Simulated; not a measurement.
An input:

Input:
```yaml
crystal:
  lattice:
    - [2.2899999244, 0.0, 0.0]
    - [-1.1449999622, 1.9831981092, 0.0]
    - [0.0, 0.0, 3.58843]
  atoms:
    - { symbol: Be, position: [0.3333333333, 0.6666666667, 0.75] }
    - { symbol: Be, position: [0.6666666667, 0.3333333333, 0.25] }
kpoints:
  mp_grid: { grid: [16, 16, 9] }
basis: { xc_grid: 2 }
hamiltonian:
  xc: lda
  pseudopotentials: { paw: { folder: ./paw }, kind: paw }
scf:
  occupations: { method: gaussian, width: 0.1 }
relax:
  f_tol: 0.02
  max_steps: 150
  cell: {}
output: { eigenvalues: true }
```

How many symmetry operations and irreducible k-points will the run report?

24 operations, 150 of 2304 k-points.

With a cutoff of 420 eV, how many plane waves at Γ?

311.

It took roughly 10 core-seconds on shared server cores.

Space group P6_3/mmc (hcp (Mg type)). The LDA relaxation kept the symmetry of its start.

Potentials: the earlier of the program's two PAW sets. The files were generated under PBE; for other functionals the program regenerates the frozen cores, and for LDA and PBEsol the local potential too.

The program is a plane-wave DFT code.
